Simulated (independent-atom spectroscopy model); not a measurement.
Model calculation of the angle-resolved photoelectron peak ratio of a uniform film on a substrate, with effective attenuation lengths from TPP-2M inelastic mean free paths (nominal band gaps) corrected for elastic scattering by the single-scattering albedo, Dirac-Hartree-Slater cross sections, magic-angle geometry in the dipole approximation. Angles are from the surface normal. Film La₂O₃ (5.98 g/cm³) on SiO₂ (2.2 g/cm³), photon energy 1253.6 eV, peaks La 3d5/2 (film) and Si 2s (substrate).

Attenuation lengths: 0.821 nm for the film peak in the film, 1.74 nm for the substrate peak in the film and 2.93 nm in the substrate.

Question: The model is R = R∞·[1 − exp(−d/(L_f cos θ))]/exp(−d/(L_s cos θ)), with L_f and L_s the lengths of the film and substrate peaks in the film, and R∞ = 8.547 the ratio of the two bulk signals. How thick is the film?

```tsv
emission angle (°)	film/substrate ratio
0	9.43
10	9.59
20	10.1
30	11.0
40	12.6
45	13.8
50	15.4
55	17.7
```

Answer: d = 0.89 nm. At normal emission 1 − exp(−d/L_f) = 0.662 and exp(−d/L_s) = 0.600, which gives R ≈ 9.43.
